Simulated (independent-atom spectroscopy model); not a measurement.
# Hf₃Si₄Cu₄: X-ray fluorescence

Material: Hf₃Si₄Cu₄, density 9.418 g/cm³ (from a DFT-relaxed cell). Calculated with the Sherman equation for a thick sample under monochromatic light: primary fluorescence only, ideal detector. Only a fixed set of main lines is modelled (Kα, Kβ; from Sc Lℓ, Lη, Lα, Lβ1-4,6,15, Lγ1-3; from Gd Mα and Mβ, which are rough), and Siegbahn partners within 80 eV are merged at their weighted mean. Lines under 1 keV or 0.3 % are left out.

Input settings:

```yaml
task: "xrf"
elements: ["Hf", "Si", "Cu"]
counts: [3, 4, 4]
density: 9.418   # g/cm^3
photon_energy: 30.0   # keV
incidence_angle: 30   # deg
take_off_angle: 60   # deg
```

Conditions: 30 keV photons, incidence 30°, take-off 60° from the surface.

```
energy (keV)  assignment  relative intensity  depth (μm)
       1.645    Hf Mα1,2                 1.3        0.51
       1.699       Hf Mβ                0.30        0.37
       6.960       Hf Lℓ                 2.8         4.8
       7.893    Hf Lα1,2                82.0         6.2
       8.041    Cu Kα1,2               100.0         6.5
       8.139       Hf Lη                 1.5         6.6
       8.905      Hf Lβ4                17.2         8.0
       8.905    Cu Kβ1,3                16.5         8.0
       9.023      Hf Lβ6                0.73         5.1
       9.023      Hf Lβ1                44.3         5.1
       9.163      Hf Lβ3                14.7         5.3
       9.346   Hf Lβ2,15                12.6         5.5
      10.516      Hf Lγ1                 7.1         4.5
      10.866    Hf Lγ2,3                 4.9         4.0
```

The depth is the 1/e sampling depth of each line in this geometry.

No peak is listed for Si: its lines are not excited, lie outside the range or fall under the cut.
